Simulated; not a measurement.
With plane-wave PAW LDA, Zr in the hexagonal phase (P6/mmm; Zr on 1b, Zr on 2c) relaxes to a = 4.922 Å, c = 3.084 Å.

Electronic character: metallic (no gap).

This is a known high-pressure phase of the composition, computed here at zero pressure and temperature. The LDA relaxation kept the symmetry of its start; whether a distortion lowers the energy is not shown. The run is not spin-polarised. Axis ratios of metals converge slowly with the k-mesh, so a and c are less sure than the volume. Scalar-relativistic: spin–orbit coupling is off unless named, which matters more the heavier the elements.

Potentials: the earlier of the program's two PAW sets. The files were generated under PBE; for other functionals the program regenerates the frozen cores, and for LDA and PBEsol the local potential too.
